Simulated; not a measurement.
KF (rock salt, Fm-3m) under volume change, DFT-HSE06 with PAW potentials, scaled uniformly.

```json
[
 {"V (Å³/atom)": "17.617", "E − E(relaxed) (meV/atom)": "18.7", "P (GPa)": "3.76", "gap on the k-mesh (eV)": "8.65"},
 {"V (Å³/atom)": "18.198", "E − E(relaxed) (meV/atom)": "7.8", "P (GPa)": "2.28", "gap on the k-mesh (eV)": "8.46"},
 {"V (Å³/atom)": "18.778", "E − E(relaxed) (meV/atom)": "1.9", "P (GPa)": "1.04", "gap on the k-mesh (eV)": "8.27"},
 {"V (Å³/atom)": "19.359", "E − E(relaxed) (meV/atom)": "0.0", "P (GPa)": "0.01", "gap on the k-mesh (eV)": "8.10"},
 {"V (Å³/atom)": "19.940", "E − E(relaxed) (meV/atom)": "1.6", "P (GPa)": "-0.87", "gap on the k-mesh (eV)": "7.94"},
 {"V (Å³/atom)": "20.521", "E − E(relaxed) (meV/atom)": "6.1", "P (GPa)": "-1.60", "gap on the k-mesh (eV)": "7.78"},
 {"V (Å³/atom)": "21.102", "E − E(relaxed) (meV/atom)": "13.0", "P (GPa)": "-2.21", "gap on the k-mesh (eV)": "7.64"}
]
```

Task: What does a third-order Birch–Murnaghan fit give for V₀, B₀ and B′?

Result: V₀ = 19.36 Å³/atom, B₀ = 31.6 GPa, B′ = 4.9.

Task: How does the gap respond to pressure near equilibrium?

Result: dE_g/d ln V ≈ -5.6 eV, so dE_g/dP = −(dE_g/d ln V)/B₀ ≈ 180 meV/GPa (for the gap sampled on this mesh).

The HSE06 relaxation kept the symmetry of its start.

Potentials: the earlier of the program's two PAW sets. The files were generated under PBE; for other functionals the program regenerates the frozen cores, and for LDA and PBEsol the local potential too.
